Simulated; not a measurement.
**Formation energy of FrF (zincblende structure)**

Level of theory: DFT, PBEsol, scalar-relativistic, no spin polarisation; plane waves to 600 eV with PAW datasets, 6×6×6 k-mesh, Gaussian smearing of 0.05 eV. The datasets are the program's generated set soft_2.

The cell came from substitution into a structure type; whether the compound takes it is for experiment to say.

The structure is cubic, space group F-43m (No. 216). Conventional cell: a = 6.647 Å, b = 6.647 Å, c = 6.647 Å, α = 90.00°, β = 90.00°, γ = 90.00°. Fr (site symmetry -43m) is surrounded by 4 F at 2.88 Å. F (site symmetry -43m) is surrounded by 4 Fr at 2.88 Å. (Shells end 15 % past the nearest neighbour.)

The elements were computed in their standard states (gases as isolated molecules) with the same datasets, cutoff and functional (metals past bismuth relaxed, though not below 94.5 % of their measured volumes, the rest of the way estimated from pressure and bulk modulus). The standard states of At and Fr have never been measured, so computed structures stand in. Absolute energies hang on the potentials; compare differences alone.

Energy of the relaxed cell (2 atoms, smearing extrapolated to zero): -15347.397 eV. Elements, in eV/atom: Fr -14544.703, F -797.653.

Q: What is the formation energy?

A: [-15347.397 − (1 × -14544.703 + 1 × -797.653)] / 2 = -2.52 eV/atom, or -243 kJ per mole of atoms.

The value is for 0 K, without zero-point energy and without any correction for the binding of gas molecules. Uncorrected semilocal values for oxides, chalcogenides and halides often miss by tenths of an eV an atom. A negative value shows stability against the elements alone, not against other compounds or structures.

Formal charges Fr⁺, F⁻ balance and leave closed shells on every ion, so a band insulator is expected, and the gap is 4.06 eV.

Kohn–Sham gaps of semilocal functionals lie under measured ones, often by a third or more. For elements this heavy, spin–orbit coupling would shift levels and gaps; it isn't included here.

Cost: 5 of the runs behind this (PBEsol single point; inputs of 2 atoms) needed 1.5 to 7 s of wall time each (median 1.8 s), on 4 threads of Arm Neoverse V1. Launch command: `dft run input.yaml --threads 4 --pin off --max-ram 4096MiB --backend cpu --events-out ev --progress --plain --runs-dir out`. The hosts were shared, so the times are rough. The program was a development build.
